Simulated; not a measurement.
WC:
```xyz
2
Lattice="2.7043 0.0000 0.0000 0.0000 2.7043 0.0000 0.0000 0.0000 2.7043" Properties=species:S:1:pos:R:3 pbc="T T T"
W      0.0000     0.0000     0.0000
C      1.3521     1.3521     1.3521
```

Relaxed with PBEsol. Special points in fractions of this cell's reciprocal vectors: Γ (0.000, 0.000, 0.000); X (0.000, 0.500, 0.000); M (0.500, 0.500, 0.000); R (0.500, 0.500, 0.500).

Question: List the band energies nearest the Fermi level at these points for PBEsol (plane waves, PAW).

Answer: In eV from the Fermi level; about four levels below and three above (degenerate sets whole), none deeper than 8.9 eV; points with the same levels are listed once.

```
k                          below                     above
-  -----------------------------  ------------------------
Γ                    -5.27 -5.27            0.09 0.09 0.09
X              -4.11 -3.47 -3.47       3.54 4.72 7.19 7.19
M  -4.52 -4.52 -4.20 -0.03 -0.03            1.25 3.55 5.86
R        -8.52 -8.52 -8.52 -8.07  6.14 6.14 7.91 7.91 7.91
```

Space group Pm-3m (CsCl type). A made-up cell: these elements were put on the sites of a structure type; neither database checked (COD, Materials Project) lists it. It is not the phase usual at ambient conditions (space group No. 187). The cell was relaxed with PBEsol under the symmetry of its start; of distortions, only those at the zone centre were tested. No spin polarisation was allowed. Spin–orbit coupling is left out wherever it is not named.

Potentials: the earlier of the program's two PAW sets. The files were generated under PBE; for other functionals the program regenerates the frozen cores, and for LDA and PBEsol the local potential too.
